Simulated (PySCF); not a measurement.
A molecule has these computed properties:

| Item | Value |
|---|---|
| highest occupied level (HF/def2-TZVP, PySCF; gas phase, geometry r2SCAN-D4/def2-SVP) | -13.42 eV |
| orbital gap (HF/def2-TZVP, PySCF; gas phase, geometry r2SCAN-D4/def2-SVP) | 14.66 eV |
| mean static polarisability (PBE/def2-TZVP, PySCF; gas phase, geometry r2SCAN-D4/def2-SVP) | 48.6 bohr³ |
| dipole moment (PBE/def2-TZVP, PySCF; gas phase, geometry r2SCAN-D4/def2-SVP) | 0.13 D |
| highest occupied level (PBE/def2-TZVP, PySCF; gas phase, geometry r2SCAN-D4/def2-SVP) | -8.54 eV |
| orbital gap (PBE/def2-TZVP, PySCF; gas phase, geometry r2SCAN-D4/def2-SVP) | 5.84 eV |
| dipole moment (HF/def2-TZVP, PySCF; gas phase, geometry r2SCAN-D4/def2-SVP) | 0.01 D |
| mean static polarisability (HF/def2-TZVP, PySCF; gas phase, geometry r2SCAN-D4/def2-SVP) | 38.4 bohr³ |

**Question.** Which substance is it?
A) ClF3Zr (SMILES [F][Zr]([F])([F])[Cl])
B) C3H8AlCl (SMILES C[CH2][Al]([CH3])[Cl])
C) C2H9BFNSi (SMILES CN(C)B(F)[SiH3])
D) H3FS3Zr (SMILES [F][Zr]([SH])([SH])[SH])

**Answer.** A, ClF3Zr (SMILES [F][Zr]([F])([F])[Cl]). The others differ: H3FS3Zr (SMILES [F][Zr]([SH])([SH])[SH]) has orbital gap 3.62 eV (PBE/def2-TZVP, PySCF; gas phase, geometry B3LYP-D3(BJ)/def2-SVP) and highest occupied level -6.68 eV (PBE/def2-TZVP, PySCF; gas phase, geometry B3LYP-D3(BJ)/def2-SVP); C2H9BFNSi (SMILES CN(C)B(F)[SiH3]) has highest occupied level -6.19 eV (PBE/def2-TZVP, PySCF; gas phase, geometry ωB97X-D3(BJ)/def2-SVP) and orbital gap 5.08 eV (PBE/def2-TZVP, PySCF; gas phase, geometry ωB97X-D3(BJ)/def2-SVP); C3H8AlCl (SMILES C[CH2][Al]([CH3])[Cl]) has highest occupied level -6.32 eV (PBE/def2-TZVP, PySCF; gas phase, geometry B3LYP-D3(BJ)/def2-SVP) and orbital gap 4.88 eV (PBE/def2-TZVP, PySCF; gas phase, geometry B3LYP-D3(BJ)/def2-SVP).
